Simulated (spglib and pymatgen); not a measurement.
Space group P6₃mc (No. 186); a = b = 4.6333 Å, c = 7.6024 Å, α = β = 90.00°, γ = 120.00°

| atom | site | symmetry | x | y | z |
|---|---|---|---|---|---|
| Cd | 2b | 3m. | 0.3333 | 0.6667 | 0.0004 |
| Te | 2b | 3m. | 0.3333 | 0.6667 | 0.3746 |

### Question
Decompose the zone-centre vibrations into irreducible representations and say which are IR or Raman active.

### Answer
Point group 6mm, 4 atoms in the primitive cell, 12 modes. Γ = 2A1 + 2B1 + 2E1 + 2E2. Acoustic: A1 + E1. IR active: A1 + E1. Raman active: A1 + E1 + 2E2. Silent: 2B1. (Labels as in phonopy's character tables, standard setting.)

Structure: Materials Project mp-12779, relaxed with DFT. Worked out with spglib and pymatgen to 0.01 Å.
